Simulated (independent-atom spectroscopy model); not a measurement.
**KRb₂GaF₆: microprobe k-ratios**

Material: KRb₂GaF₆, density 3.895 g/cm³ (from a DFT-relaxed cell). k-ratios are calculated against notional pure-element standards by Monte Carlo with 8000 tracks; absorption is included, secondary fluorescence is not, and H to Be give no line. Absorption of lines under 1 keV comes from tables that are poor there, so their k-ratios are uncertain by tens of per cent; lines near an edge of the matrix are ill-defined too.

Input settings:

```yaml
task: "epma"
elements: ["K", "Rb", "Ga", "F"]
counts: [1, 2, 1, 6]
density: 3.895   # g/cm^3
beam_energy: 10.0   # keV
take_off_angle: 40   # deg
```

Beam 10 keV at normal incidence, take-off angle 40°.

| line | mass share (%) | k-ratio | k / mass fraction | escaping fraction | mean depth (nm) |
| --- | --- | --- | --- | --- | --- |
| K Kα | 9.9 | 0.100 | 1.01 | 0.93 | 190 |
| Rb Lα | 43.4 | 0.355 | 0.82 | 0.81 | 220 |
| Ga Lα | 17.7 | 0.135 | 0.76 | 0.68 | 240 |
| F Kα | 29.0 | 0.200 | 0.69 | 0.51 | 250 |

Run: 0.45 s of CPU time on 1 thread of Intel(R) Xeon(R) Processor @ 2.60GHz (shared host), peak memory 0.87 GiB. The time includes the standards where they had not yet been cached.
